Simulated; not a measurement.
The cell whose phonons are given is a generated cell of MnSi: the first start was made by placing the elements on the sites of a structure type, and the end was not matched to a known phase here, so it may be hypothetical. Known forms of MnSi include space group No. 198.

Phonons of a relaxed structure of MnSi by density-functional perturbation theory (low response-accuracy setting, no LO–TO term) at Γ and zone-boundary points with q components 0 or ½ of the primitive reciprocal vectors. Computed with PBE (plane waves to 420 eV, PAW, scalar-relativistic). Γ-centred k-mesh 20×20×14, Fermi–Dirac smearing 0.05 eV. The values are rounded to 5 cm⁻¹; in metals and narrow-gap cells they move by 10 % and more with mesh and smearing.

```
CELL_PARAMETERS angstrom
      2.74589     0.00000     0.00000
     -1.37294     2.37801     0.00000
      0.00000     0.00000     3.54228
ATOMIC_POSITIONS crystal
  Mn 0.00000 0.00000 0.00000
  Si 0.33333 0.66667 0.50000
```

Space group P-6m2 (No. 187).

```
q            wavenumbers (cm⁻¹; i marks imaginary)
-----------  -------------------------------------
Γ                            0 (×3), 280 (×2), 445
M (½, 0, 0)           145, 210, 235, 285, 375, 390
A (0, 0, ½)           160 (×2), 225 (×2), 295, 405
L (½, 0, ½)           160, 170, 220, 250, 400, 405
```

No instability shows at these points (nothing beyond 15i cm⁻¹, the threshold used here). Other wavevectors were not sampled, so this does not prove stability.

No spin polarisation in the result. The relaxed primitive cell holds an odd number of electrons. A magnetic state may lie lower.
